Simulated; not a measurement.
LiBr (rock salt, Fm-3m) at seven volumes, the unnamed program at the r²SCAN level (PAW), scaled uniformly. One row is withheld.

```csv
V (Å³/atom),P (GPa),gap on the k-mesh (eV)
18.720,3.24,6.38
19.337,1.98,6.20
19.955,?,?
20.572,0.00,5.88
21.189,-0.77,5.73
21.806,-1.43,5.60
22.423,-1.99,5.48
```

Question: Fit the shown pressures and predict the withheld one.

Answer: P = (3/2)B₀(x^(7/2) − x^(5/2))[1 + (3/4)(B′ − 4)(x − 1)] with x = (V₀/V)^(2/3). Least squares on the six rows gives V₀ = 20.573 Å³/atom, B₀ = 27.9 GPa, B′ = 4.39. At V = 19.955, x = 1.0205 and P = 0.91 GPa. The run itself gave 0.91 GPa.

Question: Do the same for the gap.

Answer: A parabola in y = ln(V/V₀) gives E_g = 5.88 + (-5.0)y + (4)y² eV; at y = -0.0305 that is 6.03 eV. The run gave 6.03 eV.

The r²SCAN relaxation kept the symmetry of its start; phonons on a q-mesh show no instability. Scalar-relativistic: spin–orbit coupling is off unless named, which matters more the heavier the elements.

Potentials: the later of the program's two PAW sets.
